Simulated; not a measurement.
With PBE+D3(BJ) in a plane-wave PAW code, Ge2Sb2Te5 in the trigonal phase (P-3m1; Pearson symbol hP9) relaxes to a = 4.232 Å, c = 16.873 Å. Ge has 6 nearest neighbours from 2.96 Å (octahedral); Sb has 6 nearest neighbours from 2.99 Å (octahedral); Te on 1a has 6 nearest neighbours from 2.98 Å (octahedral); Te on 2d has 6 nearest neighbours from 2.96 Å (octahedral). Its formation energy from the elements is -0.12 eV/atom, with no fitted shifts.

It is gapped at this level: 0.13 eV (smallest direct gap 0.13 eV). The valence maximum lies at Γ and the conduction minimum on the K–Γ line, 84 % of the way from K (6 equivalent valleys). Gap from PBE+D3(BJ) with spin–orbit coupling: none (metallic). The electron mass is 0.036, 0.16, 0.31 mₑ (principal values). The hole mass is 0.011, 0.011, 0.19 mₑ (principal values).

The PBE+D3(BJ) relaxation kept the symmetry of its start. The references are the lowest solids computed at this level, not always the standard phases. Spin–orbit coupling is left out wherever it is not named.

Potentials: the earlier of the program's two PAW sets.
